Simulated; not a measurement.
Te2W in space group P6_3/mmc (No. 194; Te on 4f, W on 2d), the unnamed program at the PBE+D3(BJ) level (PAW), all energies at zero smearing, with the estimated change up to a 700 eV cutoff added, with one set of potentials and settings (totals compare only within such a set). Cell of 6 atoms (4 Te, 2 W): -48693.015 eV.

```tsv
element	reference phase	E (eV/atom)
Te	P3_221, 3 atoms in the cell	-6980.3969
W	Im-3m, 1 atoms in the cell	-10385.5105
```

Formation energy per atom, worked out: (-48693.015 − 4×(-6980.3969) − 2×(-10385.5105))/6 = -0.068 eV/atom (-7 kJ per mol of atoms), at 0 K, without zero-point energy or fitted corrections.

The workflow started from a Materials Project entry (that database holds measured and hypothetical structures alike); the Crystallography Open Database copy checked does not list it. COD files the formula under space group No. 31, so this cell is another polymorph or a model. Its standing as an ambient phase is unchecked. The cell was relaxed with PBE+D3(BJ) under the symmetry of its start; of distortions, only those at the zone centre were tested. No spin polarisation was allowed. The references are the lowest solids computed at this level, not always the standard phases. Spin–orbit coupling is left out wherever it is not named.

Potentials: the later of the program's two PAW sets.
